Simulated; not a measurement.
A run. Input:

Input:
```yaml
crystal:
  lattice:
    - [2.7519357534, 0.0, 0.0]
    - [-1.3759678767, 2.3832462721, 0.0]
    - [0.0, 0.0, 9.0698478882]
  atoms:
    - { symbol: Pd, position: [0.0, 0.0, 0.0] }
    - { symbol: Pd, position: [0.0, 0.0, 0.5] }
    - { symbol: Pd, position: [0.3333333333, 0.6666666667, 0.25] }
    - { symbol: Pd, position: [0.6666666667, 0.3333333333, 0.75] }
kpoints:
  mp_grid: { grid: [17, 17, 5] }
  band_path:
    path:
      - [[0.0, 0.0, 0.0], [0.5, 0.0, 0.0], [0.3333333333, 0.3333333333, 0.0], [0.0, 0.0, 0.0], [0.0, 0.0, 0.5], [0.5, 0.0, 0.5], [0.3333333333, 0.3333333333, 0.5], [0.0, 0.0, 0.5]]  # Γ-M-K-Γ-A-L-H-A
      - [[0.5, 0.0, 0.5], [0.5, 0.0, 0.0]]  # L-M
      - [[0.3333333333, 0.3333333333, 0.5], [0.3333333333, 0.3333333333, 0.0]]  # H-K
    npoints: 12
hamiltonian:
  xc: r2scan
  dispersion: d4
  pseudopotentials: { kind: paw }
magnetization: { spin_polarized: true }
scf:
  n_extra_bands: 9
  convergence: { dr2_threshold: 0.0000000001 }
  occupations: { method: gaussian, width: 0.1 }
checkpoint: { write: metal.run }
output:
  forces: true
  stress: true
  eigenvalues: true
  cutoff_correction: 700 eV
  dos:
    e_range: [-15.0, 12.0]
    de: 0.05
    nscf_kmesh: { grid: [26, 26, 7] }
    projected: { site_lists: { cell: [Pd] } }
```

Output (shortened):

```
Pseudopotential: Pd, paw, valence charge 18
Functional definition: r2SCAN
Crystal: 4 atoms, lattice volume = 59.485 Å³
Basis set: ecut = 500 eV, 1473 PW (Γ), exchange–correlation on 96×96×288 points (64 copies of the dense FFT grid, shifted against one another)
Bands: 45, of which v1, the nominal top of the filled ones, is band 36 counted from 1 (35 counted from 0)
Symmetry: 24 space group operations
Space group: P63/mmc (ITA 194), of the structure as read, at distance tolerance 3.9e-5 Å
k-points: 99 of 1445
SCF iter   1: F=—  HF=-27945.920033 eV  |F-HF|=—  |Δ(HF+E_count)|=         —  Δρ=6.48e-2 (↑6.48e-2 ↓6.46e-2)  dr2=9.98e0  dr2_τ=4.66e-2  dr2_m=1.46e-2  M=1.575 μB ∫|m|=1.620 μB  β_m=0.30  ethr=3.10e-3  ⟨swp⟩=6.0  Hψ=31810  notcnv=0  defer=93
preconditioner: auto → Kerker (q_TF=auto, 2.817 Å⁻¹)
spin=Collinear: Kerker preconditioning applied to the charge; magnetization (m = ρ↑ − ρ↓) channel mixes plain (no charge-response kernel on spin).
SCF iter   2: F=—  HF=-27944.102529 eV  |F-HF|=—  |Δ(HF+E_count)|=    1.82e0  Δρ=3.95e-2 (↑3.54e-2 ↓3.95e-2)  dr2=3.39e0  dr2_τ=3.99e-2  dr2_m=9.83e-3  M=1.627 μB ∫|m|=1.701 μB  β_m=1.00  ethr=3.10e-3  ⟨swp⟩=2.3  Hψ=15460  notcnv=0  defer=604  κ⁻¹=1.0e0(r=1)
spin-set hold released at iteration 2 (site moments show no strong build)
SCF iter   3: F=—  HF=-27943.468687 eV  |F-HF|=—  |Δ(HF+E_count)|=   6.34e-1  Δρ=1.30e-2 (↑1.15e-2 ↓1.30e-2)  dr2=1.68e-1  dr2_τ=1.80e-2  dr2_m=3.80e-3  M=1.683 μB ∫|m|=1.823 μB  β_m=1.20  ethr=3.10e-3  ⟨swp⟩=2.2  Hψ=13653  notcnv=0  defer=604  κ⁻¹=1.4e-2(r=2)…
SCF iter   4: F=—  HF=-27943.572395 eV  |F-HF|=—  |Δ(HF+E_count)|=   1.04e-1  Δρ=7.54e-3 (↑7.34e-3 ↓7.54e-3)  dr2=5.44e-2  dr2_τ=1.70e-3  dr2_m=7.15e-5  M=1.698 μB ∫|m|=1.874 μB  β_m=1.20  ethr=2.33e-4  ⟨swp⟩=2.0  Hψ=11486  notcnv=0  defer=637  κ⁻¹=2.2e-3(r=3)…
SCF iter   5: F=—  HF=-27943.621218 eV  |F-HF|=—  |Δ(HF+E_count)|=   4.88e-2  Δρ=2.23e-3 (↑2.23e-3 ↓2.02e-3)  dr2=4.76e-3  dr2_τ=1.75e-4  dr2_m=6.84e-5  M=1.705 μB ∫|m|=1.890 μB  β_m=1.20  ethr=7.56e-5  ⟨swp⟩=2.6  Hψ=14862  notcnv=0  defer=637  κ⁻¹=6.7e-4(r=4)…
SCF iter   6: F=—  HF=-27943.627691 eV  |F-HF|=—  |Δ(HF+E_count)|=   6.47e-3  Δρ=1.09e-3 (↑1.03e-3 ↓1.09e-3)  dr2=9.40e-4  dr2_τ=5.30e-5  dr2_m=1.36e-5  M=1.707 μB ∫|m|=1.890 μB  β_m=1.20  ethr=6.62e-6  ⟨swp⟩=2.8  Hψ=17048  notcnv=0  defer=637  κ⁻¹=5.5e-5(r=5)…
SCF iter   7: F=—  HF=-27943.629508 eV  |F-HF|=—  |Δ(HF+E_count)|=   1.82e-3  Δρ=6.47e-4 (↑6.47e-4 ↓6.19e-4)  dr2=3.81e-4  dr2_τ=1.54e-5  dr2_m=3.22e-6  M=1.707 μB ∫|m|=1.890 μB  β_m=1.20  ethr=1.31e-6  ⟨swp⟩=2.5  Hψ=14843  notcnv=0  defer=637  κ⁻¹=2.3e-5(r=6)…
SCF iter   8: F=—  HF=-27943.630518 eV  |F-HF|=—  |Δ(HF+E_count)|=   1.01e-3  Δρ=2.84e-4 (↑2.84e-4 ↓2.12e-4)  dr2=7.26e-5  dr2_τ=1.63e-6  dr2_m=2.88e-6  M=1.708 μB ∫|m|=1.891 μB  β_m=1.20  ethr=5.29e-7  ⟨swp⟩=2.0  Hψ=14498  notcnv=0  defer=637  κ⁻¹=6.5e-6(r=7)…
SCF iter  20: F=-27943.630775 eV  HF=-27943.630775 eV  |F-HF|=1.16e-10  |Δ(HF+E_count)|=  5.68e-10  Δρ=2.08e-7 (↑2.08e-7 ↓1.69e-7)  dr2=5.31e-11  dr2_τ=7.22e-13  dr2_m=1.93e-12  M=1.707 μB ∫|m|=1.890 μB  ethr=1.00e-12  ⟨swp⟩=3.4  Hψ=24439  notcnv=0
SCF 1 converged in 20 iterations: F = -27943.630775 eV  dr2 = 5.31e-11
Stability not checked (another_mixer)
NSCF: frozen V_eff on 111 k-points
NSCF: frozen V_eff on 280 k-points
SCF converged after 20 iterations
Magnetization: 1.7072 μB (36.8536 up, 35.1464 down)
Absolute magnetization: 1.8902 μB (∫|ρ↑−ρ↓|, with the PAW one-centre terms)
Spin contamination: 0.0111 ħ² per cell (⟨S²⟩ above its minimum at these occupations)
Per-site moments (μB) at R_I (Å): [(0.44008462144564575, 1.1351734982948691), (0.44008462144564564, 1.1351734982948691), (0.4555361100161595, 1.1351734982948691), (0.45553611001615973, 1.1351734982948691)]
Free energy (F): -27943.630775 eV
Harris-Foulkes:  -27943.630775 eV  (|F-HF|=1.16e-10)
Internal energy: -27943.604966 eV  (E = F + TS)
E sigma→0 (E₀):  -27943.617871 eV
Entropy (-TS):   -0.025810 eV (-6.452 meV/atom)
Estimated correction to a cutoff of 700 eV: -0.021941 eV
Fermi energy:    19.470656 eV
--- Per-component energies (eV) ---
  E_band       = -630.804692
  E_kinetic    = 2061.545571
  E_local      = -7059.180195  (includes V_loc(G=0)·N_el)
  E_nonlocal   = 871.092270
  E_hartree    = 2874.293860
  E_xc         = -641.232734
  E_vxc        = -929.878499  (∫ρ·V_xc dr)
  E_paw        = -15088.635749  (= ΣΔE_a)
  E_vpaw       = -1391.284420  (= ΣTr[D̂ρ^β])
  E_aug_tail   = 0.000429  (compensation charges beyond the density's cutoff)
  E_vtau       = 68.312862  (kinetic-family band-sum trace: ∫τ·v_τ [+ j·A + Jᵃ·Aᵃ] dr)
  E_ewald      = -10959.008864
  E_disp       = -0.671207  (pairwise vdW)
  E_core_change = -1.808346  (= ΣΔE_core)
  E_smearing   = -0.025810  (= −TS)
  E_closure    = 0.000000  (closes the sum)
  Σ components = -27943.630775   (vs F -27943.630775, Δ=0.00e0)
  [band-id]    e_kinetic+e_local+e_nonlocal+2·e_hartree+e_vxc+e_vpaw+e_augmentation_tail+e_vtau = -630.804262   (vs E_band -630.804692, Δ=4.30e-4)
--- Forces (eV/Å), atoms counted from 1 ---
  atom   1  Pd     0.00000000     0.00000000     0.00000000
  atom   2  Pd     0.00000000     0.00000000     0.00000000
  atom   3  Pd     0.00000000     0.00000000     0.00000000
  atom   4  Pd     0.00000000     0.00000000     0.00000000
  max |Σ_I F_I| component: 0.0 eV/Å
--- Stress (GPa, compression-positive) ---
       -0.001274       0.000000       0.000000
        0.000000      -0.001274       0.000000
        0.000000       0.000000       0.002384
  P = ⅓ Tr σ = -0.0001 GPa (-0.001 kbar)
--- Band table (eV; the first three rows and the last of 198) ---
  k-point 0 ↑: bands = ["-67.2762", "-67.2613", "-67.2290", "-67.2140", "-32.3375", "-32.1662", "-32.1026", "-32.0163", "-32.0163", "-31.9947", "-31.9947", "-31.9792", "-31.9792", "-31.9575", "-31.9575", "-31.9274", "12.3265", "13.8833", "13.9085", "13.9251", …
  k-point 1 ↑: bands = ["-67.2751", "-67.2633", "-67.2271", "-67.2151", "-32.3279", "-32.2044", "-32.0639", "-32.0150", "-32.0150", "-31.9987", "-31.9987", "-31.9753", "-31.9753", "-31.9588", "-31.9588", "-31.9373", "12.4190", "13.5590", "13.9053", "14.0525", …
  k-point 2 ↑: bands = ["-67.2720", "-67.2676", "-67.2227", "-67.2182", "-32.3000", "-32.2569", "-32.0112", "-32.0112", "-32.0104", "-32.0053", "-32.0053", "-31.9685", "-31.9685", "-31.9662", "-31.9627", "-31.9627", "12.6872", "13.0958", "13.9639", "14.0327", …
  k-point 98 ↓: bands = ["-66.7199", "-66.7198", "-66.7023", "-66.7022", "-31.7759", "-31.7731", "-31.7565", "-31.7452", "-31.7058", "-31.6939", "-31.6829", "-31.6650", "-31.5648", "-31.5577", "-31.5458", "-31.5327", "15.0163", "15.0411", "15.4483", …
```

Cost: about 4 core-minutes (a rough figure) on shared cores.

Space group P6_3/mmc (dhcp (α-La type)). The workflow started from a Materials Project entry (that database holds measured and hypothetical structures alike); the Crystallography Open Database copy checked does not list it. It is not the phase usual at ambient conditions (space group No. 225). The cell was relaxed with r²SCAN+D4 under the symmetry of its start; whether a distortion lowers the energy is not shown. The run started spin-polarised, from site moments left out of the input above. Spin order of the final state: ferromagnetic, the only order run, not a proven ground state. Other orbital occupations within this spin state were not tried. The pairwise dispersion correction was not fitted to metals. Scalar-relativistic: spin–orbit coupling is off unless named, which matters more the heavier the elements.

Potentials: the later of the program's two PAW sets.

The program is a plane-wave DFT code.
